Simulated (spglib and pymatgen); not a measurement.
Space group Pnma (No. 62); a = 10.781 Å, b = 3.603 Å, c = 4.523 Å, α = 90.00°, β = 90.00°, γ = 90.00°

| atom | site | symmetry | x | y | z |
|---|---|---|---|---|---|
| Ge | 4c | .m. | 0.3722 | 0.2500 | 0.1331 |
| S | 4c | .m. | 0.1548 | 0.2500 | 0.9852 |

Question: Generate every atomic position in the conventional cell.

Answer: 8 atoms, in fractional coordinates:

```tsv
atom	x	y	z
Ge	0.1278	0.7500	0.6331
Ge	0.3722	0.2500	0.1331
Ge	0.6278	0.7500	0.8669
Ge	0.8722	0.2500	0.3669
S	0.1548	0.2500	0.9852
S	0.3452	0.7500	0.4852
S	0.6548	0.2500	0.5148
S	0.8452	0.7500	0.0148
```

Structure: Materials Project mp-2242, relaxed with DFT. Analysis: spglib and pymatgen, 0.01 Å.
